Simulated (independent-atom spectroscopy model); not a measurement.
## Microprobe k-ratios of CdBr₂

Material: CdBr₂, density 5.376 g/cm³ (from a cell in the Crystallography Open Database). k-ratios are calculated against notional pure-element standards by Monte Carlo with 8000 tracks; absorption is included, secondary fluorescence is not, and H to Be give no line.

Beam 20 keV at normal incidence, take-off angle 40°.

```csv
line,mass share (%),k-ratio,k / mass fraction,escaping fraction,mean depth (nm)
Cd Lα,41.3,0.354,0.86,0.72,500
Br Lα,58.7,0.452,0.77,0.49,540
```

Run: 2.4 s of CPU time on 1 thread of Intel(R) Xeon(R) Processor @ 2.60GHz (shared host), peak memory 0.87 GiB. The time includes the standards where they had not yet been cached.
